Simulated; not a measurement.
**Question.** Zr3O in space group R-3c (No. 167; Zr on 18e, O on 6b) is relaxed with r²SCAN in a plane-wave PAW code. What lattice parameters of the conventional cell result?

**Answer.** a = 5.657 Å, c = 15.580 Å.

**Question.** Give the free coordinates with the occupied sites.

**Answer.** In one choice of origin and axes:

```json
[
 {"atom": "Zr", "site": "18e", "symmetry": ".2", "x": "0.3419", "y": "0.3419", "z": "0.2500"},
 {"atom": "O", "site": "6b", "symmetry": "-3.", "x": "0.0000", "y": "0.0000", "z": "0.0000"}
]
```

**Question.** Is it a metal or does it have a gap at this level?

**Answer.** No gap at this level.

The workflow started from a Materials Project entry (that database holds measured and hypothetical structures alike); the Crystallography Open Database files this formula in space group No. 167, but the cells were not matched. Its standing as an ambient phase is unchecked. The r²SCAN relaxation kept the symmetry of its start; whether a distortion lowers the energy is not shown. The run is not spin-polarised. Scalar-relativistic: spin–orbit coupling is off unless named, which matters more the heavier the elements.

Potentials: the earlier of the program's two PAW sets.
